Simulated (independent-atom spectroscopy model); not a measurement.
**X-ray fluorescence of CsPb₂Br₅**

Material: CsPb₂Br₅, density 5.537 g/cm³ (from a DFT-relaxed cell). Calculated with the Sherman equation for a thick sample under monochromatic light: primary fluorescence only, ideal detector. Only a fixed set of main lines is modelled (Kα, Kβ; from Sc Lℓ, Lη, Lα, Lβ1-4,6,15, Lγ1-3; from Gd Mα and Mβ, which are rough), and Siegbahn partners within 80 eV are merged at their weighted mean. Lines under 1 keV or 0.3 % are left out.

Conditions: 20.216 keV photons, incidence 30°, take-off 60° from the surface.

```
energy (keV)  assignment  relative intensity  depth (μm)
       2.347    Pb Mα1,2                0.73        0.93
       2.444       Pb Mβ                0.46         1.0
       9.184       Pb Lℓ                 1.8         6.6
      10.450      Pb Lα2                 4.2         7.8
      10.551      Pb Lα1                37.5         7.9
      11.349       Pb Lη                0.70         8.6
      11.908    Br Kα1,2               100.0         9.0
      12.142      Pb Lβ6                0.63         9.2
      12.307      Pb Lβ4                 2.6         9.3
      12.614      Pb Lβ1                28.7         9.5
      12.620   Pb Lβ2,15                 9.6         9.5
      12.794      Pb Lβ3                 3.0         9.6
      13.290    Br Kβ1,3                13.4         8.0
      13.469      Br Kβ2                 1.0         8.1
      14.765      Pb Lγ1                 4.4         7.2
      15.097      Pb Lγ2                0.54         7.4
      15.216      Pb Lγ3                0.59         6.9
```

The depth is the 1/e sampling depth of each line in this geometry.

No peak is listed for Cs: its lines are not excited, lie outside the range or fall under the cut.
